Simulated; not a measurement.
Each is relaxed and computed with PBEsol (plane waves, PAW). Which is the only metal?
A. SrGeAu3, P4/nmm (Au on 4e, Au on 2c, Ge on 2c, Sr on 2a)
B. AlCuGeSe4, I-4 (Al on 2c, Cu on 2a, Ge on 2b, Se on 8g)
C. Sr2MnO4, I4/mmm (Sr on 4e, Mn on 2a, O on 4c, O on 4e)
D. SrMg2FeH8, P-3m1 (Pearson symbol hP12)

A, SrGeAu3, P4/nmm (Au on 4e, Au on 2c, Ge on 2c, Sr on 2a). SrGeAu3: metal; AlCuGeSe4: gap 0.95 eV; Sr2MnO4: gap 0.65 eV (direct); SrMg2FeH8: gap 1.62 eV (indirect). Spin orders computed, not proven ground states: Sr2MnO4, I4/mmm (Sr on 4e, Mn on 2a, O on 4c, O on 4e) antiferromagnetic. Standing as an ambient phase not checked: SrGeAu3, P4/nmm (Au on 4e, Au on 2c, Ge on 2c, Sr on 2a); AlCuGeSe4, I-4 (Al on 2c, Cu on 2a, Ge on 2b, Se on 8g); Sr2MnO4, I4/mmm (Sr on 4e, Mn on 2a, O on 4c, O on 4e); SrMg2FeH8, P-3m1 (Pearson symbol hP12). All cells were relaxed under the symmetry of their starts (and spin orders); stability against distortions was not tested throughout. Rows with no word on spin ran without spin polarisation. No Hubbard U is applied. Spin–orbit coupling is left out wherever it is not named.

Potentials: the later of the program's two PAW sets.
